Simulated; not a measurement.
Question: Each is relaxed and computed with r²SCAN (plane waves, PAW). Which alone has a direct gap?
A. MoSe2, P6_3/mmc (Mo on 2c, Se on 4f)
B. GaSe, P6_3/mmc (Ga on 4f, Se on 4f)
C. ZrSe2, CdI2 type
D. GaS, P6_3/mmc (Ga on 4f, S on 4f)

Answer: B, GaSe, P6_3/mmc (Ga on 4f, Se on 4f). GaSe: gap 1.60 eV (direct); GaS: gap 2.12 eV (indirect); MoSe2: gap 1.19 eV (indirect); ZrSe2: gap 0.76 eV (indirect). Weakly bound layers, chains or molecules computed without a dispersion correction, so cells and soft constants are ill determined: GaSe, P6_3/mmc (Ga on 4f, Se on 4f); GaS, P6_3/mmc (Ga on 4f, S on 4f); MoSe2, P6_3/mmc (Mo on 2c, Se on 4f); ZrSe2, CdI2 type. All cells were relaxed under the symmetry of their starts (and spin orders); stability against distortions was not tested throughout. Rows with no word on spin ran without spin polarisation. Spin–orbit coupling is left out wherever it is not named.

Potentials: the earlier of the program's two PAW sets.
